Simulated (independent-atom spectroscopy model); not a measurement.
Electron backscattering and penetration of Mn₃PdN

Material: Mn₃PdN, density 7.518 g/cm³ (from a cell in the Crystallography Open Database). Simulated by single-scattering Monte Carlo in a thick homogeneous target (6000 tracks per energy, so values carry statistical noise): Dirac partial-wave elastic cross sections of free atoms and continuous slowing down by the Joy-Luo formula, without straggling or secondary electrons. Tracks are followed down to 3 % of the beam energy or 100 eV, whichever is larger.

Input settings:

```yaml
task: "sem"
elements: ["Mn", "Pd", "N"]
counts: [3, 1, 1]
density: 7.518   # g/cm^3
beam_energy: [3, 25, 30]   # keV
tilt: 0   # deg
```

Beam tilt 0° from the normal.

```
beam (keV)  backscatter coefficient  mean exit energy / beam energy  depth holding 99 % of tracks (nm)  median deposition depth (nm)  radius holding 90 % of exits (nm)
         3                     0.30                            0.69                                 62                            19                                 30
        25                     0.30                            0.69                               1800                           560                               1000
        30                     0.31                            0.69                               2400                           760                               1400
```

Run: 1.4 s of CPU time on 1 thread of Intel(R) Xeon(R) Processor @ 2.60GHz (shared host), peak memory 0.87 GiB.
